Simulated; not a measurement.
Each is relaxed and computed with an electronic-structure code at the PBEsol level (PAW). Which is the only one with a gap?
(A) YSi2, I4_1/amd (Y on 4a, Si on 8e)
(B) Nb2C, Pnma (Nb on 4c, Nb on 4c, C on 4c)
(C) YF3, Pnma (Y on 4c, F on 8d, F on 4c)
(D) SiNi2, Pnma (Si on 4c, Ni on 4c, Ni on 4c)

C, YF3, Pnma (Y on 4c, F on 8d, F on 4c). YF3: gap 7.89 eV; SiNi2: metal; YSi2: metal; Nb2C: metal. Standing as an ambient phase not checked: YF3, Pnma (Y on 4c, F on 8d, F on 4c); YSi2, I4_1/amd (Y on 4a, Si on 8e); Nb2C, Pnma (Nb on 4c, Nb on 4c, C on 4c). All cells were relaxed under the symmetry of their starts (and spin orders); stability against distortions was not tested throughout. Rows with no word on spin ran without spin polarisation. Spin–orbit coupling is left out wherever it is not named.

Potentials: the later of the program's two PAW sets.
